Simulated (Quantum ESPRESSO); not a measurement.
Electric field gradients in KRbCl2

```
KRbCl2
1.0
    2.27878     1.31566     7.46649
   -2.27878     1.31566     7.46649
    0.00000    -2.63131     7.46649
K Rb Cl
1 1 2
Cartesian
  0.00000   0.00000   0.00000
  0.00000   0.00000  11.19973
  0.00000   0.00000  16.70836
  0.00000   0.00000   5.69110
```
The cell comes from the Materials Project (a computed structure). It is KRbCl2 in R-3m; whether this form has been observed was not checked. Stability against distortions was not tested.

Convention: |Vzz| is the largest principal value, η_Q = (Vxx − Vyy)/Vzz, |C_Q| = |eQVzz/h|. Cores are frozen. Against all-electron runs on small test molecules, this scheme's |Vzz| missed by +10 % on K. Rb had no test against all-electron runs.

Quadrupole moments taken as inputs (sizes, barn, from the tables of PySCF and pymatgen): ³⁹K 0.0585, ⁸⁵Rb 0.276, ³⁵Cl 0.0817.

Problem. What do the calculations give at each independent site (field gradients by a PBE PAW density (pw.x of a modified build of Quantum ESPRESSO, JTH datasets) with the all-electron reconstruction of Petrilli and co-workers, 25 Ha, k-mesh 6×6×6 through Γ)?

Solution. 
```json
[
 {"site": "K (atom 1)", "site symmetry": "-3m", "Vzz (a.u.)": "0.036", "η_Q": "0.00", "∣C_Q∣ (MHz)": "0.50 (³⁹K)"},
 {"site": "Rb (atom 2)", "site symmetry": "-3m", "Vzz (a.u.)": "-0.101", "η_Q": "0.00", "∣C_Q∣ (MHz)": "6.56 (⁸⁵Rb)"},
 {"site": "Cl (atoms 3, 4)", "site symmetry": "3m", "Vzz (a.u.)": "under 0.02", "η_Q": "–", "∣C_Q∣ (MHz)": "under 0.38 (³⁵Cl)"}
]
```
